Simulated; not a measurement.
Two-dimensional strain map in NiH

Computed with DFT PBE, scalar-relativistic, plane waves, PAW. Cutoff 420 eV, Γ-centred 22×22×22 k-points, Gaussian smearing of 0.15 eV. No spin polarisation. A magnetic state may lie lower. Energies are free energies at this smearing, counted from the undisturbed cell; pressure is positive in compression.

The starting cell (as given, not relaxed at this level; it stands at 7.9 GPa, and it needn't be the usual structure):

```
Ni H
1.0
     0.00000    1.83867    1.83867
     1.83867    0.00000    1.83867
     1.83867    1.83867    0.00000
Ni H
1 1
Direct
  0.00000 0.00000 0.00000
  0.50000 0.50000 0.50000
```

The cell is strained by p along both x and y and by q along z, fractional coordinates fixed. Points are written (p, q).

Energy above the undisturbed cell in meV/atom (a dash: not computed):

| p \ q | -0.050 | 0.000 | 0.050 |
| --- | --- | --- | --- |
| -0.050 | 164.4 | 88.2 | 51.7 |
| 0.000 | 33.2 | 0.0 | -1.7 |
| 0.050 | ? | ? | – |

(1) Fill in the withheld energies.

## Answers

(1) (0.050, -0.050): 8.8; (0.050, 0.000): 10.8.

Cost: 8 runs of about 1.8 core-minutes in all, on Arm Neoverse N1 (shared hosts).